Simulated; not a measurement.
Consider the following.

Al$_{3}$Cr:
```cif
data_Al6Cr2
_chemical_formula_sum 'Al6 Cr2'
_space_group_name_H-M_alt 'P 1'
_space_group_IT_number 1
_cell_length_a 3.82110
_cell_length_b 3.82110
_cell_length_c 8.04973
_cell_angle_alpha 90.000
_cell_angle_beta 90.000
_cell_angle_gamma 90.000
loop_
_space_group_symop_operation_xyz
  'x, y, z'
loop_
_atom_site_label
_atom_site_type_symbol
_atom_site_fract_x
_atom_site_fract_y
_atom_site_fract_z
_atom_site_occupancy
Al1 Al 0.00000 0.50000 0.25000 1
Al2 Al 0.50000 0.00000 0.25000 1
Al3 Al 0.00000 0.00000 0.50000 1
Cr1 Cr 0.00000 0.00000 0.00000 1
Al4 Al 0.50000 0.00000 0.75000 1
Al5 Al 0.00000 0.50000 0.75000 1
Al6 Al 0.50000 0.50000 0.00000 1
Cr2 Cr 0.50000 0.50000 0.50000 1
```
The run is spin-polarised.

This is the r²SCAN-relaxed structure.

Problem. All from the unnamed program at the r²SCAN level (PAW), unless another level is named. Estimate the magnetic order.

Solution. antiferromagnetic.

Space group I4/mmm. The first step of the workflow began from a Materials Project structure, measured or hypothetical; the Crystallography Open Database copy checked does not list it. With Al and Cr taken as one species the sites form a face-centred cubic lattice slightly stretched along c, so it may be an ordered model of a mixed-site phase. Whether it is the stable phase at ambient conditions was not checked. The r²SCAN relaxation kept the symmetry of its start, as lowered by the spin order; whether a distortion lowers the energy is not shown. The final state is antiferromagnetic, chosen from 5 collinear starts compared on coarse meshes (ties went to the first, and starts can fall back to one state), not a proven ground state. Other orbital occupations within this spin state were not tried. For itinerant 3d metals, meta-GGAs of the SCAN family and hybrids are commonly reported to give too large moments.

Potentials: the later of the program's two PAW sets.
